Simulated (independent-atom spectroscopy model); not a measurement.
X-ray reflectivity of Cu / InP

Simulated: specular X-ray reflectivity by Parratt recursion with Névot-Croce roughness and Henke factors; no beam divergence or background; θ is the grazing angle of incidence, not 2θ. Photon energy 6930.3 eV; layers from the top.

```csv
layer,density (g/cm³),thickness (nm),roughness of its top (nm)
Cu,8.5,11.1,0.59
InP,4.81,substrate,0.25
```

```
θ (°)  log₁₀ R
  0.1    -0.01
 0.15    -0.01
  0.2    -0.01
 0.25    -0.02
  0.3    -0.02
 0.35    -0.04
  0.4    -0.10
 0.45    -0.22
  0.5    -0.46
 0.55    -0.88
  0.6    -1.55
 0.65    -2.20
  0.7    -1.94
 0.75    -1.78
  0.8    -1.79
 0.85    -1.93
  0.9    -2.20
 0.95    -2.61
    1    -3.19
 1.05    -3.32
  1.1    -2.97
 1.15    -2.78
  1.2    -2.74
 1.25    -2.82
  1.3    -3.00
 1.35    -3.31
  1.4    -3.84
 1.45    -4.55
  1.5    -4.09
 1.55    -3.70
  1.6    -3.54
 1.65    -3.51
  1.7    -3.59
 1.75    -3.79
  1.8    -4.14
 1.85    -4.79
  1.9    -6.38
 1.95    -4.82
    2    -4.38
 2.05    -4.21
  2.1    -4.18
 2.15    -4.26
  2.2    -4.44
 2.25    -4.78
  2.3    -5.37
 2.35    -6.12
  2.4    -5.37
 2.45    -4.98
  2.5    -4.81
 2.55    -4.77
```

The reflectivity stays below one half from 0.5° on. Away from its ends the grid shows 5 minima deeper than 0.02 in log₁₀ R, and log₁₀ R is -4.8 at 2.55°.
